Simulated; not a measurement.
KBr (rock salt, space group No. 225) under volume change, the unnamed program at the HSE06 level (PAW), scaled uniformly.

| V (Å³/atom) | E − E(relaxed) (meV/atom) | P (GPa) | gap on the k-mesh (eV) |
|---|---|---|---|
| 33.691 | 16.1 | 1.69 | 5.80 |
| 34.801 | 6.7 | 1.03 | 5.70 |
| 35.912 | 1.6 | 0.47 | 5.60 |
| 37.023 | 0.0 | 0.00 | 5.52 |
| 38.133 | 1.4 | -0.39 | 5.43 |
| 39.244 | 5.2 | -0.72 | 5.36 |
| 40.355 | 11.2 | -0.99 | 5.28 |

Task: What does a third-order Birch–Murnaghan fit give for V₀, B₀ and B′?

Result: V₀ = 37.03 Å³/atom, B₀ = 14.2 GPa, B′ = 4.9.

Task: How does the gap respond to pressure near equilibrium?

Result: dE_g/d ln V ≈ -2.8 eV, so dE_g/dP = −(dE_g/d ln V)/B₀ ≈ 200 meV/GPa (for the gap sampled on this mesh).

Space group Fm-3m (rock salt). The cell was relaxed with HSE06 under the symmetry of its start. Scalar-relativistic: spin–orbit coupling is off unless named, which matters more the heavier the elements.

Potentials: the later of the program's two PAW sets.
